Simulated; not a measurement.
Input file for the program:

Input:
```yaml
crystal:
  lattice:
    - [6.1944280063, 0.0, 0.0]
    - [-3.0972140032, 5.3645320154, 0.0]
    - [0.0, 0.0, 4.9677227235]
  atoms:
    - { symbol: Cs, position: [0.3333333333, 0.6666666667, 0.227999489] }
    - { symbol: Cs, position: [0.6666666667, 0.3333333333, 0.772000511] }
    - { symbol: Li, position: [0.0, 0.0, 0.0] }
    - { symbol: Al, position: [0.0, 0.0, 0.5] }
    - { symbol: F, position: [0.8654040995, 0.1345959005, 0.2789502303] }
    - { symbol: F, position: [0.1345959005, 0.8654040995, 0.7210497697] }
    - { symbol: F, position: [0.8654040995, 0.730808199, 0.2789502303] }
    - { symbol: F, position: [0.1345959005, 0.269191801, 0.7210497697] }
    - { symbol: F, position: [0.269191801, 0.1345959005, 0.2789502303] }
    - { symbol: F, position: [0.730808199, 0.8654040995, 0.7210497697] }
kpoints:
  mp_grid: { grid: [5, 5, 6] }
  band_path:
    path:
      - [[0.0, 0.0, 0.0], [0.5, 0.0, 0.0], [0.3333333333, 0.3333333333, 0.0], [0.0, 0.0, 0.0], [0.0, 0.0, 0.5], [0.5, 0.0, 0.5], [0.3333333333, 0.3333333333, 0.5], [0.0, 0.0, 0.5]]  # Γ-M-K-Γ-A-L-H-A
      - [[0.5, 0.0, 0.5], [0.5, 0.0, 0.0]]  # L-M
      - [[0.3333333333, 0.3333333333, 0.5], [0.3333333333, 0.3333333333, 0.0]]  # H-K
      - [VBM, CBM]
    npoints: 12
hamiltonian:
  xc: r2scan
  pseudopotentials: { kind: paw }
scf:
  n_extra_bands: 20
  convergence: { dr2_threshold: 0.0000000001 }
  occupations: { method: fixed }
checkpoint: { write: static.run }
output:
  forces: true
  stress: true
  eigenvalues: true
  cutoff_correction: 700 eV
  dos:
    e_range: [-15.0, 12.0]
    de: 0.05
    nscf_kmesh: { grid: [8, 8, 9] }
    projected: { site_lists: { cell: [Al, Cs, F, Li] } }
```

Output (shortened):

```
Pseudopotential: Cs, paw, valence charge 9
Pseudopotential: Li, paw, valence charge 3
Pseudopotential: Al, paw, valence charge 3
Pseudopotential: F, paw, valence charge 7
Functional definition: r2SCAN
Crystal: 10 atoms, lattice volume = 165.078 Å³
Basis set: ecut = 500 eV, 4255 PW (Γ), exchange–correlation on 192×192×160 points (64 copies of the dense FFT grid, shifted against one another)
Bands: 53, of which v1, the nominal top of the filled ones, is band 33 counted from 1 (32 counted from 0)
Symmetry: 12 space group operations
Space group: P-3m1 (ITA 164), of the structure as read, at distance tolerance 5.5e-5 Å
k-points: 24 of 150
SCF iter   1: F=—  HF=-16992.859461 eV  |F-HF|=—  |Δ(HF+E_count)|=         —  Δρ=7.21e-3  dr2=8.66e-2  dr2_τ=2.59e-1  ethr=1.77e-3  ⟨swp⟩=5.0  Hψ=4819  notcnv=0  defer=422
preconditioner: auto → Resta (q_TF=auto, 2.342 Å⁻¹)
SCF iter   2: F=—  HF=-16993.108527 eV  |F-HF|=—  |Δ(HF+E_count)|=   2.49e-1  Δρ=3.42e-3  dr2=1.11e-2  dr2_τ=1.84e-3  ethr=1.31e-4  ⟨swp⟩=2.3  Hψ=2349  notcnv=0  defer=403
SCF iter   3: F=—  HF=-16993.105916 eV  |F-HF|=—  |Δ(HF+E_count)|=   2.61e-3  Δρ=1.13e-3  dr2=1.53e-3  dr2_τ=2.26e-4  ethr=1.68e-5  ⟨swp⟩=2.2  Hψ=1604  notcnv=0  defer=430
SCF iter   4: F=—  HF=-16993.105446 eV  |F-HF|=—  |Δ(HF+E_count)|=   4.70e-4  Δρ=2.21e-4  dr2=3.96e-5  dr2_τ=7.50e-6  ethr=2.31e-6  ⟨swp⟩=2.0  Hψ=1603  notcnv=0  defer=431
SCF iter   5: F=—  HF=-16993.105448 eV  |F-HF|=—  |Δ(HF+E_count)|=   2.80e-6  Δρ=3.77e-5  dr2=2.27e-6  dr2_τ=1.35e-7  ethr=6.00e-8  ⟨swp⟩=2.0  Hψ=1592  notcnv=0  defer=338
SCF iter   6: F=—  HF=-16993.105347 eV  |F-HF|=—  |Δ(HF+E_count)|=   1.01e-4  Δρ=5.93e-6  dr2=5.32e-8  dr2_τ=5.10e-9  ethr=3.44e-9  ⟨swp⟩=2.0  Hψ=1729  notcnv=0  defer=311
SCF iter   7: F=—  HF=-16993.105347 eV  |F-HF|=—  |Δ(HF+E_count)|=   3.97e-8  Δρ=7.77e-7  dr2=6.36e-10  dr2_τ=8.04e-11  ethr=8.06e-11  ⟨swp⟩=2.4  Hψ=1712  notcnv=0  defer=311
SCF iter   8: F=-16993.105347 eV  HF=-16993.105347 eV  |F-HF|=1.46e-11  |Δ(HF+E_count)|=  7.24e-10  Δρ=1.71e-7  dr2=4.46e-11  dr2_τ=4.05e-12  ethr=1.00e-12  ⟨swp⟩=17.9  Hψ=9496  notcnv=0
SCF 1 converged in 8 iterations: F = -16993.105347 eV  dr2 = 4.46e-11
NSCF: frozen V_eff on 34 k-points
NSCF: frozen V_eff on 34 k-points
NSCF: frozen V_eff on 34 k-points
NSCF: frozen V_eff on 25 k-points
NSCF: frozen V_eff on 4 k-points
NSCF: frozen V_eff on 8 k-points
NSCF: frozen V_eff on 14 k-points
NSCF: frozen V_eff on 4 k-points
NSCF: frozen V_eff on 124 k-points
NSCF: frozen V_eff on 70 k-points
SCF converged after 8 iterations
Free energy (F): -16993.105347 eV
Harris-Foulkes:  -16993.105347 eV  (|F-HF|=1.46e-11)
Internal energy: -16993.105347 eV  (E = F + TS)
E sigma→0 (E₀):  -16993.105347 eV
Estimated correction to a cutoff of 700 eV: -0.039501 eV
Fermi energy:    1.285450 eV
--- Per-component energies (eV) ---
  E_band       = -421.815681
  E_kinetic    = 1593.651533
  E_local      = -4850.240280  (includes V_loc(G=0)·N_el)
  E_nonlocal   = 470.150149
  E_hartree    = 1901.599012
  E_xc         = -855.471389
  E_vxc        = -1030.620673  (∫ρ·V_xc dr)
  E_paw        = -11900.465200  (= ΣΔE_a)
  E_vpaw       = -476.225976  (= ΣTr[D̂ρ^β])
  E_aug_tail   = 0.006028  (compensation charges beyond the density's cutoff)
  E_vtau       = 68.265706  (kinetic-family band-sum trace: ∫τ·v_τ [+ j·A + Jᵃ·Aᵃ] dr)
  E_ewald      = -3352.186502
  E_core_change = -0.148699  (= ΣΔE_core)
  E_smearing   =  0.000000  (= −TS)
  E_closure    =  0.000000  (closes the sum)
  Σ components = -16993.105347   (vs F -16993.105347, Δ=0.00e0)
  [band-id]    e_kinetic+e_local+e_nonlocal+2·e_hartree+e_vxc+e_vpaw+e_augmentation_tail+e_vtau = -421.815489   (vs E_band -421.815681, Δ=1.92e-4)
--- Forces (eV/Å), atoms counted from 1 ---
  atom   1  Cs     0.00000000     0.00000000     0.00030973
  atom   2  Cs     0.00000000     0.00000000    -0.00030973
  atom   3  Li     0.00000000     0.00000000     0.00000000
  atom   4  Al     0.00000000     0.00000000     0.00000000
  atom   5  F      0.00023330    -0.00013470    -0.00022257
  atom   6  F     -0.00023330     0.00013470     0.00022257
  atom   7  F      0.00000000     0.00026939    -0.00022257
  atom   8  F      0.00000000    -0.00026939     0.00022257
  atom   9  F     -0.00023330    -0.00013470    -0.00022257
  atom  10  F      0.00023330     0.00013470     0.00022257
  max |Σ_I F_I| component: 1.08e-18 eV/Å
--- Stress (GPa, compression-positive) ---
       -0.004890       0.000000       0.000000
        0.000000      -0.004890       0.000000
        0.000000       0.000000      -0.004120
  P = ⅓ Tr σ = -0.0046 GPa (-0.046 kbar)
--- Band table (eV; the first three rows and the last of 24) ---
  k-point 0: bands = ["-40.9515", "-20.4012", "-19.7968", "-19.6629", "-19.6629", "-19.4100", "-19.4100", "-16.3571", "-16.2851", "-3.4702", "-3.4702", "-3.3662", "-2.8806", "-2.8806", "-2.6308", "-2.4763", "-1.6640", "-1.1390", "-1.1390", "-0.8115", …
  k-point 1: bands = ["-40.9514", "-20.3891", "-19.8099", "-19.6530", "-19.6530", "-19.4200", "-19.4200", "-16.3537", "-16.2880", "-3.4599", "-3.4599", "-3.3159", "-2.9460", "-2.9460", "-2.9047", "-2.3519", "-1.5524", "-1.0647", "-1.0647", "-0.7479", …
  k-point 2: bands = ["-40.9514", "-20.3631", "-19.8380", "-19.6299", "-19.6299", "-19.4431", "-19.4431", "-16.3459", "-16.2948", "-3.4098", "-3.4098", "-3.2335", "-3.1754", "-3.1038", "-3.1038", "-2.3194", "-1.3409", "-0.9078", "-0.9078", "-0.6237", …
  k-point 23: bands = ["-40.9513", "-20.3285", "-19.8332", "-19.6308", "-19.6218", "-19.4688", "-19.4609", "-16.3426", "-16.3328", "-3.2852", "-3.2707", "-3.0939", "-2.9215", "-2.7564", "-2.7318", "-2.4886", "-1.4197", "-1.2568", "-1.1236", "-0.7380", …
```

Cost: very roughly 2.4 core-minutes on shared cores.

The first step of the workflow began from a Materials Project structure, measured or hypothetical; the Crystallography Open Database copy checked does not list it. Its standing as an ambient phase is unchecked. The cell was relaxed with r²SCAN under the symmetry of its start; its stability against distortions is not shown here. Spin–orbit coupling is left out wherever it is not named.

Potentials: the later of the program's two PAW sets.

The program is a plane-wave DFT code.
